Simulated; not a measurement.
A run. Input:

Input:
```yaml
crystal:
  lattice:
    - [2.9342087381, 0.0, 0.0]
    - [0.0, 2.9342087381, 0.0]
    - [0.0, 0.0, 2.9342087381]
  atoms:
    - { symbol: Ca, position: [0.0, 0.0, 0.0] }
    - { symbol: O, position: [0.5, 0.5, 0.5] }
kpoints:
  mp_grid: { grid: [9, 9, 9] }
basis: { xc_grid: 2 }
hamiltonian:
  xc: pbe
  pseudopotentials: { paw: { folder: ./paw }, kind: paw }
scf:
  occupations: { method: gaussian, width: 0.01 }
relax:
  f_tol: 0.01
  max_steps: 60
  cell: { stress_tol: 0.015 }
output: { eigenvalues: true }
```

Output (shortened):

```
Pseudopotential: Ca, paw, valence charge 10
Pseudopotential: O, paw, valence charge 6
Functional definition: PBE
Crystal: 2 atoms, lattice volume = 25.262 Å³
Basis set: ecut = 420 eV, 485 PW (Γ), exchange–correlation on 40×40×40 points (8 copies of the dense FFT grid, shifted against one another)
Bands: 12, of which v1, the nominal top of the filled ones, is band 8 counted from 1 (7 counted from 0)
Symmetry: 48 space group operations
Space group: Pm-3m (ITA 221), of the structure as read, at distance tolerance 2.9e-5 Å
k-points: 35 of 729
SCF iter   1: F=—  HF=-2387.395062 eV  |F-HF|=—  |Δ(HF+E_count)|=         —  Δρ=1.20e-1  dr2=3.41e0  ethr=3.10e-3  ⟨swp⟩=7.1  Hψ=2946  notcnv=0
preconditioner: auto → none
SCF iter   2: F=—  HF=-2386.712750 eV  |F-HF|=—  |Δ(HF+E_count)|=   6.82e-1  Δρ=2.10e-2  dr2=9.21e-2  ethr=3.10e-3  ⟨swp⟩=2.6  Hψ=1154  notcnv=0
SCF iter   3: F=—  HF=-2386.728856 eV  |F-HF|=—  |Δ(HF+E_count)|=   1.61e-2  Δρ=9.88e-3  dr2=1.56e-2  ethr=5.76e-4  ⟨swp⟩=2.5  Hψ=654  notcnv=0
SCF iter   4: F=—  HF=-2386.746170 eV  |F-HF|=—  |Δ(HF+E_count)|=   1.73e-2  Δρ=1.05e-3  dr2=3.39e-4  ethr=9.78e-5  ⟨swp⟩=2.4  Hψ=720  notcnv=0
SCF iter   5: F=—  HF=-2386.746073 eV  |F-HF|=—  |Δ(HF+E_count)|=   9.76e-5  Δρ=2.36e-4  dr2=1.67e-5  ethr=2.12e-6  ⟨swp⟩=3.0  Hψ=806  notcnv=0
SCF iter   6: F=—  HF=-2386.745972 eV  |F-HF|=—  |Δ(HF+E_count)|=   1.01e-4  Δρ=1.57e-5  dr2=3.19e-8  ethr=6.25e-10  ⟨swp⟩=4.2  Hψ=2201  notcnv=0
SCF iter   7: F=-2386.745972 eV  HF=-2386.745972 eV  |F-HF|=6.02e-9  |Δ(HF+E_count)|=   2.63e-8  Δρ=4.65e-6  dr2=7.17e-9  ethr=1.99e-10  ⟨swp⟩=1.3  Hψ=1266  notcnv=0
SCF 1 converged in 7 iterations: F = -2386.745972 eV  dr2 = 7.17e-9
relax step   1: F+E_penalty+E_count = -2386.74597184 eV  Δ(F+E_penalty+E_count) = +0.000e0 eV  max|allowed force component| = 0.0 eV/Å  Δτ_max = 0.0000 Å  P = +0.003 GPa  Ω = 25.262 Å³  (7 SCF iters, dr2 threshold 1.00e-7 eV, accepted)
Crystal: 2 atoms, lattice volume = 25.262 Å³
iter 1 solved again at ethr=7.77e-7 eV; its pass at ethr=3.10e-3 eV (dr2=1.24e-4 eV) is discarded
SCF iter   1: F=—  HF=-2386.746071 eV  |F-HF|=—  |Δ(HF+E_count)|=         —  Δρ=6.32e-6  dr2=1.38e-8  ethr=7.77e-7  ⟨swp⟩=2.1  Hψ=3984  notcnv=0
preconditioner: auto → none
SCF iter   2: F=—  HF=-2386.745972 eV  |F-HF|=—  |Δ(HF+E_count)|=   9.89e-5  Δρ=8.33e-6  dr2=1.57e-8  ethr=8.65e-11  ⟨swp⟩=2.9  Hψ=764  notcnv=0
SCF iter   3: F=—  HF=-2386.745972 eV  |F-HF|=—  |Δ(HF+E_count)|=   3.19e-9  Δρ=1.32e-6  dr2=1.00e-10  ethr=8.65e-11  ⟨swp⟩=2.0  Hψ=525  notcnv=0
SCF iter   4: F=—  HF=-2386.745972 eV  |F-HF|=—  |Δ(HF+E_count)|=  3.65e-10  Δρ=6.82e-7  dr2=2.03e-11  ethr=1.00e-12  ⟨swp⟩=2.5  Hψ=612  notcnv=0
SCF iter   5: F=-2386.745972 eV  HF=-2386.745972 eV  |F-HF|=9.09e-13  |Δ(HF+E_count)|=  1.50e-10  Δρ=2.08e-8  dr2=5.41e-14  ethr=1.00e-12  ⟨swp⟩=3.4  Hψ=1796  notcnv=0
SCF 2 converged in 5 iterations: F = -2386.745972 eV  dr2 = 5.41e-14
relax step   2: F+E_penalty+E_count = -2386.74597185 eV  Δ(F+E_penalty+E_count) = -4.492e-9 eV  max|allowed force component| = 0.0 eV/Å  Δτ_max = 0.0000 Å  P = +0.004 GPa  Ω = 25.262 Å³  stress off target by 3.73e-3 GPa  SCF on the basis re-selected at this …
basis re-selected at this cell: Δ(F+E_penalty+E_count) = -4.492e-9 eV, ΔP = +0.000 GPa vs the last step
the relaxation is at rest under the 48 symmetry operations that the run kept from its start: a minimum is not shown …
SCF converged after 5 iterations
Stability not checked: this state was not tested for a lower state beside it, because too few of the mixer's solves of this state at the end of the SCF gave a …
Free energy (F): -2386.745972 eV
Harris-Foulkes:  -2386.745972 eV  (|F-HF|=9.09e-13)
Internal energy: -2386.745972 eV  (E = F + TS)
E sigma→0 (E₀):  -2386.745972 eV
Fermi energy:    11.214982 eV
--- Per-component energies (eV) ---
  E_band       = -83.851772
  E_kinetic    = 425.134708
  E_local      = -800.434111  (includes V_loc(G=0)·N_el)
  E_nonlocal   = 142.258349
  E_hartree    = 258.630300
  E_xc         = -201.844650
  E_vxc        = -253.285638  (∫ρ·V_xc dr)
  E_paw        = -1027.525418  (= ΣΔE_a)
  E_vpaw       = -114.786441  (= ΣTr[D̂ρ^β])
  E_aug_tail   = 0.000762  (compensation charges beyond the density's cutoff)
  E_ewald      = -1182.965911
  E_smearing   =  0.000000  (= −TS)
  E_closure    =  0.000000  (closes the sum)
  Σ components = -2386.745972   (vs F -2386.745972, Δ=0.00e0)
  [band-id]    e_kinetic+e_local+e_nonlocal+2·e_hartree+e_vxc+e_vpaw+e_augmentation_tail = -83.851772   (vs E_band -83.851772, Δ=2.47e-7)
--- Forces (eV/Å), atoms counted from 1 ---
  atom   1  Ca     0.00000000     0.00000000     0.00000000
  atom   2  O      0.00000000     0.00000000     0.00000000
  max |Σ_I F_I| component: 0.0 eV/Å
--- Stress (GPa, compression-positive) ---
        0.003731       0.000000       0.000000
        0.000000       0.003731       0.000000
        0.000000       0.000000       0.003731
  P = ⅓ Tr σ = 0.0037 GPa (0.037 kbar)
--- Band table (eV; the first three rows and the last of 35) ---
  k-point 0: bands = ["-29.5300", "-10.0170", "-10.0170", "-10.0170", "-6.4917", "9.5425", "9.5425", "9.5425", "12.6312", "12.6312", "14.7328", "18.1015"]
  k-point 1: bands = ["-29.5127", "-10.2067", "-10.0039", "-10.0039", "-6.3424", "8.9398", "9.4923", "9.4923", "12.7272", "13.1601", "15.2533", "18.0469"]
  k-point 2: bands = ["-29.4685", "-10.6377", "-9.9702", "-9.9702", "-6.0021", "7.8037", "9.3615", "9.3615", "12.9854", "14.3793", "16.4221", "17.9337"]
  k-point 34: bands = ["-29.1262", "-10.6880", "-10.6774", "-10.6774", "-5.3784", "6.6562", "6.6562", "6.7827", "17.2459", "17.5299", "17.5299", "19.0163"]
--- Relaxed structure (1 steps of the walk, 1 accepted, 1 SCFs on fresh bases) ---
  F+E_penalty+E_count = -2386.74597185 eV   max|allowed force component| = 0.0 eV/Å   (the final SCF, on the basis selected at the relaxed cell)
  cell:  # Å, volume = 25.2623 Å³
    - [2.9342087381, 0.0, 0.0]
    - [0.0, 2.9342087381, 0.0]
    - [0.0, 0.0, 2.9342087381]
  atoms:
    - { symbol: Ca, position: [0.0, 0.0, 0.0] }
    - { symbol: O, position: [0.5, 0.5, 0.5] }
```

Cost: very roughly 2.1 core-seconds on shared cores.

This is a known high-pressure phase of the composition, computed here at zero pressure and temperature. Symmetry was held in the PBE relaxation; whether a distortion lowers the energy is not shown.

Potentials: the earlier of the program's two PAW sets.

The program is a plane-wave DFT code.
